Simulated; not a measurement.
Q: Each is relaxed and computed with an electronic-structure code at the r²SCAN level (PAW). Which is the only metal?
A) GaAs, zinc blende
B) B6As, R-3m (B on 18h, B on 18h, As on 6c)
C) LaAs2Pd2, I4/mmm (La on 2a, As on 4e, Pd on 4d)
D) Te3As2, C2/m (Pearson symbol mS20)

A: C, LaAs2Pd2, I4/mmm (La on 2a, As on 4e, Pd on 4d). LaAs2Pd2: metal; GaAs: gap 0.97 eV (direct); Te3As2: gap 0.52 eV (indirect); B6As: gap 2.88 eV (indirect). Standing as an ambient phase not checked: LaAs2Pd2, I4/mmm (La on 2a, As on 4e, Pd on 4d); Te3As2, C2/m (Pearson symbol mS20); B6As, R-3m (B on 18h, B on 18h, As on 6c). Weakly bound layers, chains or molecules computed without a dispersion correction, so cells and soft constants are ill determined: Te3As2, C2/m (Pearson symbol mS20). All cells were relaxed under the symmetry of their starts (and spin orders); stability against distortions was not tested throughout. Rows with no word on spin ran without spin polarisation. Spin–orbit coupling is left out wherever it is not named.

Potentials: the earlier of the program's two PAW sets. The files were generated under PBE; for other functionals the program regenerates the frozen cores, and for LDA and PBEsol the local potential too.
